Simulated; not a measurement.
K2LiCuF6:
```yaml
crystal:
  lattice:
    - [0.00000, 3.94895, 3.94895]
    - [3.94895, 0.00000, 3.94895]
    - [3.94895, 3.94895, 0.00000]
  atoms:
    - { symbol: K, position: [0.25000, 0.25000, 0.25000] }
    - { symbol: K, position: [0.75000, 0.75000, 0.75000] }
    - { symbol: Li, position: [0.50000, 0.50000, 0.50000] }
    - { symbol: Cu, position: [0.00000, 0.00000, 0.00000] }
    - { symbol: F, position: [0.75989, 0.24011, 0.24011] }
    - { symbol: F, position: [0.24011, 0.75989, 0.75989] }
    - { symbol: F, position: [0.24011, 0.75989, 0.24011] }
    - { symbol: F, position: [0.75989, 0.24011, 0.75989] }
    - { symbol: F, position: [0.24011, 0.24011, 0.75989] }
    - { symbol: F, position: [0.75989, 0.75989, 0.24011] }
```

Relaxed with r²SCAN. The run started spin-polarised and ended ferromagnetic, with 2.0 μB per cell. Independent-particle spectrum: no excitons, no local fields, no scissors shift; 0.1 eV broadening; ε₁ of the summed bands alone.

Task: Tabulate the dielectric function from the unnamed program at the r²SCAN level (PAW).

Result: 

```csv
E (eV),ε₁ xx,ε₂ xx
0.0,2.59,0.00
0.5,2.61,0.00
1.0,2.66,0.00
1.5,2.77,0.00
2.0,2.99,0.00
2.5,3.79,0.05
3.0,1.72,2.90
3.5,2.26,0.99
4.0,2.68,0.00
4.5,2.27,4.25
5.0,0.50,1.76
5.5,0.78,0.08
6.0,1.28,0.01
6.5,1.55,0.00
7.0,1.72,0.00
7.5,1.86,0.00
8.0,1.99,0.00
8.5,2.15,0.00
9.0,2.43,0.06
9.5,2.50,0.36
10.0,2.51,0.50
10.5,2.56,0.62
11.0,2.62,0.85
11.5,2.49,1.00
12.0,2.88,1.74
```

Task: From ε at 2.8 eV (xx: 4.95 + 2.62i), find n, k, the normal reflectivity and the absorption coefficient.

Result: n = 2.30, k = 0.570, R = 18 %, α = 2kE/ħc = 160000 cm⁻¹.

With all bands, ε∞ without local fields is 2.78.

Space group Fm-3m. The first step of the workflow began from a Materials Project structure, measured or hypothetical; the Crystallography Open Database copy checked does not list it. Whether it is the stable phase at ambient conditions was not checked. The cell was relaxed with r²SCAN under the symmetry of its start; whether a distortion lowers the energy is not shown. The final state is ferromagnetic, chosen from 3 collinear starts compared on coarse meshes (the two antiferromagnetic orders came out marginally lower, which was counted as a tie, and ties went to the first), not a proven ground state. Other orbital occupations within this spin state were not tried. No Hubbard U is applied.

Potentials: the later of the program's two PAW sets.
